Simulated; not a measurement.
ZrS2 (CdI2 type)

```
CELL_PARAMETERS angstrom
      3.63482     0.00000     0.00000
     -1.81741     3.14785     0.00000
      0.00000     0.00000     5.71966
ATOMIC_POSITIONS crystal
  Zr 0.00000 0.00000 0.00000
  S  0.33333 0.66667 0.25534
  S  0.66667 0.33333 0.74466
```

In this cell atom 3 (S, nearest neighbour Zr at 2.557 Å; its periodic images, 3.6 Å or more away, move with it) is moved by s along Cartesian [110], unit vector (0.707, 0.707, 0.000); all other atoms and the cell stay fixed.

Calculation: PBE-D3(BJ) (plane waves to 420 eV, PAW, scalar-relativistic). k mesh 8×8×5 (Γ-centred), Fermi-Dirac smearing 0.05 eV. E stands for the smeared free energy. ZrS2 is run without spin polarisation. ZrS2 was relaxed with its symmetry unable to fall. The zero of ΔE is the undisplaced structure.

The scan covers s from -0.510 to 0.510 Å in 11 points.

**Question.** Is this a single well or a double well?

**Answer.** A single well with its minimum at or next to zero displacement.

**Question.** Is the energy the same for displacements of ±0.510 Å, and if not, which side lies higher?

**Answer.** Not even: the negative side lies higher at ±0.510 Å. With its periodic images moving along, the atom's site symmetry in this cell is 3m..

**Question.** What force acts on the atom along the line at s = -0.510 Å?

**Answer.** 3.78 eV/Å.

**Question.** What is the energy change at s = 0.510 Å?

**Answer.** 462 meV/cell.

**Question.** What is the force constant k = d²E/ds² of this move at s = 0?

**Answer.** 4.51 eV/Å².

(For displaced atoms, the force is minus the slope of the energy, and its curvature is a force constant, which sets phonon frequencies.)
